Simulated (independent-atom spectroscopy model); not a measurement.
Calculated for a thin film: kinematic factor at the mean atomic weight, Rutherford cross section in the laboratory frame with L'Ecuyer screening, area = atoms × cross section. Energy loss, isotope splitting and nuclear resonances are left out, resolution is ideal, and atoms about as light as the ion give no peak. Conditions: 2 MeV ⁴He ions, scattering angle 165°.

Question: Which composition gives this spectrum?

```
energy (keV)  relative intensity
         150                 1.2
         732                28.5
        1438               100.0
```

In this model the signal per atom, relative to the largest, is 0.00861 for the peak at 150, 0.119 for the peak at 732, 1.00 for the peak at 1438.

A. Li₇Ti₅O₁₂
B. LiTi₃O₆
C. Li₃Ti₆O₁₃
D. Li₇Ti₇O₁₆

Answer: A. Assignments: 150 Li, 732 O, 1438 Ti. Intensity over signal per atom gives Li 1.2/0.00861 ≈ 140, O 28.5/0.119 ≈ 240, Ti 100.0/1.00 ≈ 100, in the ratio 7 : 12 : 5.
